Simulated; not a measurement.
TiPbO3:
```yaml
crystal:
  lattice:
    - [3.93505, 0.00000, 0.00000]
    - [0.00000, 3.93505, 0.00000]
    - [0.00000, 0.00000, 3.93505]
  atoms:
    - { symbol: Pb, position: [0.00000, 0.00000, 0.00000] }
    - { symbol: Ti, position: [0.50000, 0.50000, 0.50000] }
    - { symbol: O, position: [0.00000, 0.50000, 0.50000] }
    - { symbol: O, position: [0.50000, 0.50000, 0.00000] }
    - { symbol: O, position: [0.50000, 0.00000, 0.50000] }
```

Tensor components refer to the Cartesian frame of this cell.

**Question.** Give the high-frequency dielectric tensor and the Born effective charge tensors of the independent atoms from DFPT, DFT-r²SCAN with PAW potentials.

**Answer.** 
ε∞:
```
7.59  0.00  0.00
0.00  7.59  0.00
0.00  0.00  7.59
```
Z* of atom 1 (Pb), rows: field, columns: displacement, in e:
```
3.87  0.00  0.00
0.00  3.87  0.00
0.00  0.00  3.87
```
Z* of atom 2 (Ti), rows: field, columns: displacement, in e:
```
7.09  0.00  0.00
0.00  7.09  0.00
0.00  0.00  7.09
```
Z* of atom 3 (O), rows: field, columns: displacement, in e:
```
-5.81   0.00   0.00
 0.00  -2.58   0.00
 0.00   0.00  -2.58
```

Static charges for comparison (Bader): Pb1 +1.45, Ti2 +2.35, O3 -1.27 e. Born charges measure polarisation by displacement and can exceed these by far.

Space group Pm-3m (cubic perovskite). This is a known high-temperature phase of the composition, computed here at zero pressure and temperature. The r²SCAN relaxation kept the symmetry of its start. At this level the phase is dynamically unstable (imaginary phonons). No spin polarisation was allowed. Scalar-relativistic: spin–orbit coupling is off unless named, which matters more the heavier the elements.

Potentials: the later of the program's two PAW sets.
